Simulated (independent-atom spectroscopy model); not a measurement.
Calculated: angle-resolved photoelectron peak ratio of a uniform film on a substrate, with effective attenuation lengths from TPP-2M inelastic mean free paths (nominal band gaps) corrected for elastic scattering by the single-scattering albedo, Dirac-Hartree-Slater cross sections, magic-angle geometry in the dipole approximation. Angles are from the surface normal. Film Ag (10.19 g/cm³) on MgO (3.58 g/cm³), photon energy 1486.7 eV, peaks Ag 3d5/2 (film) and Mg 1s (substrate).

Attenuation lengths: 1.27 nm for the film peak in the film, 0.379 nm for the substrate peak in the film and 0.545 nm in the substrate.

Question: The model is R = R∞·[1 − exp(−d/(L_f cos θ))]/exp(−d/(L_s cos θ)), with L_f and L_s the lengths of the film and substrate peaks in the film, and R∞ = 2.270 the ratio of the two bulk signals. How thick is the film?

```
emission angle (°)  film/substrate ratio
                 0                  1.52
                10                  1.57
                20                  1.71
                30                  2.00
                40                  2.57
                45                  3.05
                50                  3.78
                55                  4.96
```

Answer: d = 0.37 nm. At normal emission 1 − exp(−d/L_f) = 0.253 and exp(−d/L_s) = 0.377, which gives R ≈ 1.52.
